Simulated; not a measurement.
Relaxed structures of Be for which phonons were computed (DFPT at Γ and, for small cells, zone-boundary points). Computed with r2SCAN (plane waves to 500 eV, PAW, scalar-relativistic).

```tsv
structure	E − E(P6₃/mmc, hP2, hcp (Mg type)) (eV/atom)	V (Å³/atom)
Fm-3m, cF4, fcc (Cu type)	0.09	7.89
P6₃/mmc, hP2, hcp (Mg type)	0.00	7.91
P6₃/mmc, hP4, AFLOW prototype A_hP4_194_ac (A3', as in La)	0.03	7.90
Im-3m, cI2, bcc (W type)	0.10	7.81
```

Question: Which of them are dynamically unstable at the sampled points?

Answer: 
- Fm-3m, cF4, fcc (Cu type): nothing beyond 15i cm⁻¹
- P6₃/mmc, hP2, hcp (Mg type): nothing beyond 15i cm⁻¹
- P6₃/mmc, hP4, AFLOW prototype A_hP4_194_ac (A3', as in La): nothing beyond 15i cm⁻¹
- Im-3m, cI2, bcc (W type): unstable, lowest mode about 75i cm⁻¹

Probably no minimum, since a slightly shaken restart fell lower: Im-3m, cI2, bcc (W type) (by 0.10 eV/atom, to P6₃/mmc). 1 run with a doubtful electronic state, a coarser numerical grid, an end not at rest or a source that can't be used is left out. Each run could gain symmetry but not lose that of its start, so entries can be saddle points. From databases, or of a type measured for this composition: P6₃/mmc, hP2, hcp (Mg type); the others are generated cells (placed on structure types, drawn at random, substituted or restacked) that were not matched to a known phase here. Static energies at zero pressure. The runs use different k-meshes, so differences are rounded accordingly. No spin polarisation in the result.
